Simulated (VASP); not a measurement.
System: Hf3H (copper gold prototype, strained and with displaced atoms), 4 atoms in the cell.

These are results of VASP, PBE with spin–orbit coupling, plane waves, standard recommended PAW potentials, not measurements.

Cutoff 680 eV; orbitals from an earlier step on the same cell; potentials H Hf_pv; PREC = Accurate; k-mesh 2×2×2 shifted by (0.5, 0.5, 0.5) steps; Fermi–Dirac smearing of 0.15 eV.

```yaml
crystal:
  lattice:
    - [4.36401, -0.09016, -0.05848]
    - [-0.09016, 4.25679, -0.01101]
    - [-0.05848, -0.01101, 4.36940]
  atoms:
    - { symbol: H, position: [0.42595, 0.23549, 0.85308] }
    - { symbol: Hf, position: [0.57243, 0.89178, 0.34251] }
    - { symbol: Hf, position: [0.08858, 0.40898, 0.36720] }
    - { symbol: Hf, position: [0.07618, 0.89770, 0.84781] }
```
Lattice in Å, positions in fractions of it.

(1) Is the cell under compression or tension, and by how much?

(2) Which atom feels the largest force? Give all forces.

Results:

(1) The pressure is -1.52 GPa, so at these settings the cell is stretched and would shrink.

(2) Hf3, 1.228 eV/Å.

```json
{"atom": "H1", "Fx (eV/Å)": "-0.344", "Fy (eV/Å)": "-0.431", "Fz (eV/Å)": "-0.082"}
{"atom": "Hf2", "Fx (eV/Å)": "-0.186", "Fy (eV/Å)": "1.106", "Fz (eV/Å)": "-0.074"}
{"atom": "Hf3", "Fx (eV/Å)": "0.584", "Fy (eV/Å)": "-1.074", "Fz (eV/Å)": "-0.120"}
{"atom": "Hf4", "Fx (eV/Å)": "-0.055", "Fy (eV/Å)": "0.399", "Fz (eV/Å)": "0.276"}
```

VASP prints the stress at a fixed plane-wave basis, so it holds the Pulay stress of this cutoff.

The k-mesh is coarse, so these values belong to this mesh and can lie far from the converged ones. The elements were drawn onto a prototype; most such cells aren't known phases.

Timing: the VASP run behind this (4 atoms in its input) took 2.2 min on one MPI rank (processor not recorded). The command was `vasp_ncl`. The host was shared, so the time is rough.
